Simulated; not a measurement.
PtS:
Space group P4₂/mmc (No. 131); a = b = 3.5318 Å, c = 6.1115 Å, α = β = γ = 90.00°

```csv
atom,site,symmetry,x,y,z
Pt,2c,mmm.,0.0000,0.5000,0.0000
S,2e,-4m2,0.0000,0.0000,0.2500
```

Relaxed with plane-wave PAW PBE. Indices refer to the conventional cell of P4_2/mmc, a = b = 3.5318 Å, c = 6.1115 Å, α = β = γ = 90.00°.

Question: Simulate the powder diffraction pattern (Mo Kα, λ = 0.71073 Å; lines above 1 %) up to 2θ = 45°.

Answer: Simulated powder pattern, Mo Kα, λ = 0.71073 Å (kinematic, ideal powder, no thermal factors, no anomalous dispersion; the 30 strongest lines at most, above 1 %, up to 2θ = 45°):

| 2θ (°) | d (Å) | I/Imax (%) | hkl |
|---|---|---|---|
| 11.55 | 3.532 | 2.3 | (100) |
| 13.35 | 3.058 | 100 | (101) |
| 13.36 | 3.056 | 17 | (002) |
| 16.36 | 2.497 | 21 | (110) |
| 17.69 | 2.311 | 1.3 | (102) |
| 21.18 | 1.934 | 41 | (112) |
| 23.22 | 1.766 | 16 | (200) |
| 23.24 | 1.765 | 24 | (103) |
| 26.88 | 1.529 | 43 | (211)+(202) |
| 26.90 | 1.528 | 5.2 | (004) |
| 31.65 | 1.303 | 7.0 | (114) |
| 33.07 | 1.249 | 5.6 | (220) |
| 33.08 | 1.248 | 17 | (213) |
| 35.81 | 1.156 | 11 | (301)+(222) |
| 35.82 | 1.155 | 8.8 | (204) |
| 35.84 | 1.155 | 6.6 | (105) |
| 37.11 | 1.117 | 4.3 | (310) |
| 39.60 | 1.049 | 13 | (312) |
| 40.81 | 1.019 | 4.3 | (303) |
| 43.11 | 0.967 | 7.2 | (321) |
| 43.13 | 0.967 | 4.8 | (224) |
| 43.14 | 0.967 | 7.2 | (215) |
| 44.27 | 0.943 | 4.4 | (116) |

The cell is a constructed one: a structure type filled with these elements; the Crystallography Open Database files this formula in space group No. 131, but the cells were not matched. Whether it is the stable phase at ambient conditions was not checked. The PBE relaxation kept the symmetry of its start; whether a distortion lowers the energy is not shown. The run is not spin-polarised. Scalar-relativistic: spin–orbit coupling is off unless named, which matters more the heavier the elements.

Potentials: the later of the program's two PAW sets.
